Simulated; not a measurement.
The relaxed structure here is a generated cell of Ta: the first start was made by placing the elements on the sites of a structure type, and the end was not matched to a known phase here, so it may be hypothetical. Known forms of Ta include space group No. 229.

The end point of a relaxation of Ta. Calculation: PBE (plane waves to 420 eV, PAW, scalar-relativistic).

```
CELL_PARAMETERS angstrom
      0.00000     2.40978     5.09049
      1.55914     0.00000     5.09049
      1.55914     2.40978     0.00000
ATOMIC_POSITIONS crystal
  Ta 0.13514 0.13514 0.86486
  Ta 0.86486 0.86486 0.13514
```

Task: Determine the symmetry and give the standard cell with its independent sites.

Result: Space group Fmmm (No. 69); a = 3.118 Å, b = 4.820 Å, c = 10.181 Å, α = 90.00°, β = 90.00°, γ = 90.00°

| atom | site | symmetry | x | y | z |
|---|---|---|---|---|---|
| Ta | 8i | mm2 | 0.0000 | 0.0000 | 0.1351 |

Task: Give the shortest distances between elements (the closest pairs, up to four, under 3.6 Å).

Result: Ta–Ta 2.75 Å.

The volume per atom is 19.13 Å³. The density is 15.71 g/cm³ and the band gap comes out as zero (metallic). The density of states at the Fermi level comes out as about 0.91 states/eV/atom (0.05 eV Fermi–Dirac broadening, 18×18×18 k-mesh).

No spin polarisation in the result.

The run could not lose the symmetry of its start, so the end can be a saddle point.
